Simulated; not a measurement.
**RaRh in the CsCl-type structure**

Level of theory: DFT, PBE, scalar-relativistic, no spin polarisation; plane waves to 600 eV with PAW datasets, 8×8×8 k-mesh, Gaussian smearing of 0.05 eV. The datasets are the program's generated set soft_2.

```
Ra Rh
1.0
     3.99284    0.00000    0.00000
     0.00000    3.99284    0.00000
     0.00000    0.00000    3.99284
Ra Rh
1 1
Cartesian
  0.0000 0.0000 0.0000
  1.9964 1.9964 1.9964
```

This is a trial structure made by placing the elements on a prototype's sites, so it needn't be the stable form.

At this volume the pressure is -3.4 GPa, so the search was stopped short, and this level's equilibrium lies at a smaller volume.

Path: Γ–X–M–Γ–R–X | R–M, with Γ = (0.000, 0.000, 0.000), X = (0.000, 0.500, 0.000), M = (0.500, 0.500, 0.000), R = (0.500, 0.500, 0.500) in reciprocal vectors of the calculation's cell.

Task: Is it a metal or an insulator, and if it has a gap, where are the band edges on this path?

Result: A metal: bands cross the Fermi level.

Bands as a text map, energy in eV from the Fermi level (dashes), each leg drawn with the same width:
```
  4.86 |   *       *     **                          
  4.57 |    *                                   *    
  4.29 |          *        *    * *       *      *   
  4.00 |     *   ** ** **        *    * *            
  3.71 |      ***  ** * **     *           *   *  ***
  3.43 |             ***  **    *         *        **
  3.14 |****      *         ****   *     *           
  2.86 |  **         *     *         *        *   *  
  2.57 |    *    *     *  *      *      * *          
  2.29 |     ****   *               *      ***   *   
  2.00 |     *          **             *             
  1.71 |           *              *             *    
  1.43 |                               *             
  1.14 |      *                       * *      *     
  0.86 |       ** *                *      **         
  0.57 |         **   *              *  **    *******
  0.29 |         * *** **          *****    **       
  0.00 |-------------**-----------*-*-----*-*********
 -0.29 |        *   *  ****    *  ** ***             
 -0.57 |************     ********* *************     
 -0.86 |     ** *  ********      ***  ** **    ******
 -1.14 |   **  ****       *     ***   ******   * *   
 -1.43 |  *****  ***********   **               * ***
 -1.71 |***        *    **  ***                  *   
 -2.00 |    *       ****  *                       ***
 -2.29 |                       *                     
 -2.57 |   *               *                         
 -2.86 |                                             
        Γ      X      M      Γ      R      XR       M
```

The calculation's cell holds 37 valence electrons, an odd number. Without magnetic order each band takes two, so one stays part-filled and the crystal must be a metal. (Only strong correlation, outside this picture, could make a Mott insulator of it.)

These numbers lack spin–orbit coupling.

The PBE single point behind this (2 atoms in its input) took 25 s of wall time on 2 threads (processor not recorded). The program was a development build.
